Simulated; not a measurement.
Monolayer W₂CO₂ (M2XT2 MXene (hcp sites)-type, P-3m1 in the vacuum cell, 5 atoms) under equal strain ε along x and y, atoms relaxed, PBE in a plane-wave PAW code. Strained cells keep size and symmetry, so buckling is not allowed; words on stability below refer to the unstrained layer.

| ε (%) | tension xx (N/m) |
|---|---|
| -4 | -28.24 |
| -2 | -12.87 |
| 0 | 0.01 |
| 2 | ? |
| 4 | 18.94 |

Problem. Fit the shown tensions and predict the withheld one.

Solution. A parabola gives σ = 0.04 + 589.5ε + (-2931)ε² N/m, whose slope estimates C11 + C12. At ε = 0.02 that is 10.66 N/m. The run itself gave 10.61 N/m.

The layer was typed in or built on a layer type; whether it exists free-standing was not checked. The cell was relaxed with PBE under the symmetry of its start; its stability against distortions is not shown here. The run is not spin-polarised. No Hubbard U is applied. Scalar-relativistic: spin–orbit coupling is off unless named, which matters more the heavier the elements.

Potentials: the later of the program's two PAW sets.
